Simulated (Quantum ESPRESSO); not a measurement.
Field gradients of Mg(AlC)2 from the PAW reconstruction of the field gradient on a scalar-relativistic PBE ground state (a modified build of Quantum ESPRESSO, JTH datasets), 20 Ha, k-mesh 8×8×4 through Γ:

```
CELL_PARAMETERS angstrom
      3.35674     0.00000     0.00000
     -1.67837     2.90703     0.00000
      0.00000     0.00000     5.94019
ATOMIC_POSITIONS crystal
  Mg 0.00000 0.00000 0.00000
  Al 0.66667 0.33333 0.35005
  Al 0.33333 0.66667 0.64995
  C  0.33333 0.66667 0.26960
  C  0.66667 0.33333 0.73040
```
The cell was made here from a computed Materials Project entry: strained by +2 % along the unique axis and by -1 % across it, atoms relaxed (PBE without dispersion, pw.x of Quantum ESPRESSO, symmetry kept). The parent is Mg(AlC)2 in P-3m1; whether this form has been observed was not checked. Stability against distortions was not tested.

Vzz is the sum of three terms, each taken along its main axis: the smooth valence density, the ions (nucleus and frozen core) with the augmentation charges of all other spheres, and the all-electron minus smooth density in the atom's own sphere. The split hangs on the datasets.  Cores are frozen. Against all-electron runs on small test molecules, this scheme's |Vzz| missed by −7 % on Al, +9 % on C. Mg had no test against all-electron runs.

```csv
site,smooth valence density,ions and other spheres,own sphere,Vzz (a.u.)
Mg (atom 1),-0.058,0.056,[?],[?]
"Al (atoms 2, 3)",0.098,-0.064,[?],[?]
"C (atoms 4, 5)",0.116,-0.055,[?],[?]
```

**Question.** What belongs in the gaps?

**Answer.** 
- Mg (atom 1), own sphere: -0.038
- Mg (atom 1), Vzz (a.u.): -0.040
- Al (atoms 2, 3), own sphere: 0.274
- Al (atoms 2, 3), Vzz (a.u.): 0.308
- C (atoms 4, 5), own sphere: 0.086
- C (atoms 4, 5), Vzz (a.u.): 0.147
